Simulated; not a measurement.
## NaTl-type AcFe

Level of theory: DFT, PBEsol, scalar-relativistic, collinear spin; plane waves to 600 eV with PAW datasets, Γ-centred 8×8×8 mesh, 0.05 eV Gaussian smearing. The datasets are the program's generated set soft_2.

```
Ac Fe
1.0
     0.00000    3.67819    3.67819
     3.67819    0.00000    3.67819
     3.67819    3.67819    0.00000
Ac Fe
2 2
Direct
  0.75000 0.75000 0.75000
  0.50000 0.50000 0.50000
  0.00000 0.00000 0.00000
  0.25000 0.25000 0.25000
```

The structure was built from a prototype; whether the compound forms in it isn't claimed.

Magnetic state: ferromagnetic, site spin moments Ac -0.12; Fe 2.82 μB.

The pressure at this geometry is -3.0 GPa.

Question: Which orbitals carry the states at the Fermi level, and how many states are there?

Answer: Within 0.1 eV of it: Fe 3d 59 %, Ac 6d 24 %, Ac 5f 10 % (shares among the projected shells; no valence p shell of Fe is among them; no valence p shell of Ac is among them). The density of states at the Fermi level is about 7.5 states/eV per cell, averaged over 0.3 eV.

Density of states (tetrahedra, averaged over 0.4 eV; states/eV per cell of 4 atoms; energy in eV from the Fermi level; projections on Löwdin-orthogonalised atomic orbitals, summed over sites):

| E | total | Fe 3d up | Fe 3d down | Ac 6d up | Ac 6d down | Ac 5f down |
| --- | --- | --- | --- | --- | --- | --- |
| -5.25 | 0.0 | 0.0 | 0.0 | 0.0 | 0.0 | 0.0 |
| -4.85 | 0.1 | 0.0 | 0.0 | 0.0 | 0.0 | 0.0 |
| -4.45 | 0.3 | 0.0 | 0.0 | 0.0 | 0.0 | 0.0 |
| -4.05 | 0.4 | 0.0 | 0.0 | 0.0 | 0.0 | 0.0 |
| -3.65 | 0.8 | 0.1 | 0.0 | 0.1 | 0.0 | 0.0 |
| -3.25 | 3.5 | 1.1 | 0.0 | 1.0 | 0.1 | 0.0 |
| -2.85 | 6.6 | 3.6 | 0.1 | 0.6 | 1.1 | 0.1 |
| -2.45 | 10.5 | 8.6 | 0.1 | 0.4 | 0.7 | 0.1 |
| -2.05 | 9.6 | 8.2 | 0.1 | 0.4 | 0.5 | 0.0 |
| -1.65 | 3.4 | 1.5 | 0.3 | 0.6 | 0.6 | 0.0 |
| -1.25 | 3.7 | 0.2 | 1.0 | 0.2 | 1.5 | 0.2 |
| -0.85 | 3.3 | 0.2 | 1.1 | 0.9 | 0.5 | 0.1 |
| -0.45 | 8.5 | 0.2 | 4.7 | 1.0 | 1.2 | 0.4 |
| -0.05 | 7.7 | 0.1 | 4.3 | 0.7 | 1.1 | 0.4 |
| 0.35 | 5.2 | 0.0 | 3.4 | 0.3 | 0.6 | 0.3 |
| 0.75 | 6.0 | 0.0 | 4.9 | 0.1 | 0.5 | 0.3 |
| 1.15 | 2.0 | 0.2 | 0.1 | 1.1 | 0.1 | 0.1 |
| 1.55 | 2.8 | 0.3 | 0.0 | 1.8 | 0.0 | 0.0 |
| 1.95 | 5.3 | 0.2 | 1.1 | 1.4 | 1.2 | 0.3 |
| 2.35 | 4.7 | 0.1 | 1.0 | 0.9 | 1.3 | 0.4 |
| 2.75 | 5.2 | 0.1 | 0.7 | 1.1 | 1.3 | 0.7 |
| 3.15 | 5.6 | 0.1 | 0.4 | 1.1 | 1.1 | 1.0 |
| 3.55 | 4.8 | 0.0 | 0.2 | 0.6 | 0.6 | 1.3 |
| 3.95 | 6.7 | 0.1 | 0.2 | 0.7 | 0.6 | 2.1 |

For elements this heavy, spin–orbit coupling would shift levels and gaps; it isn't included here. The run wasn't fully tested for a lower electronic state. Site moments are of spin, integrated over atomic spheres. No antiparallel order was tried.

The run behind this (4 atoms in its input, 3 SCF iterations) took 33 s of wall time on 4 threads (processor not recorded). The program was a development build.
